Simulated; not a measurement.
BeSnN$_{2}$ (R-3m), relaxed with PBE (plane waves, PAW): a = 3.330 Å, b = 3.330 Å, c = 15.830 Å, α = 90.00°, β = 90.00°, γ = 120.00°.

gap (eV): 1.23
ΔH_f (eV/atom): -0.08
B₀ by P(V) fit (GPa): 140
electron conductivity mass (mₑ): 0.20

**Question.** The same phase is relaxed and computed with PBEsol in the same code. What are the cell and these values now?

**Answer.** a = 3.2915 Å, b = 3.2915 Å, c = 15.7650 Å, α = 90.00°, β = 90.00°, γ = 120.00°.

gap (eV): 1.33
ΔH_f (eV/atom): -0.18
B₀ by P(V) fit (GPa): 152
electron conductivity mass (mₑ): 0.20

Typed or built starts, not in the databases checked: BeSnN2, R-3m (Sn on 3b, Be on 3a, N on 6c). All cells were relaxed under the symmetry of their starts (and spin orders); stability against distortions was not tested throughout. Spin–orbit coupling is left out wherever it is not named.

Potentials: the later of the program's two PAW sets.

The program is a plane-wave DFT code.

Formation energies count from the lowest solids of the elements computed at the same level, not from gases.
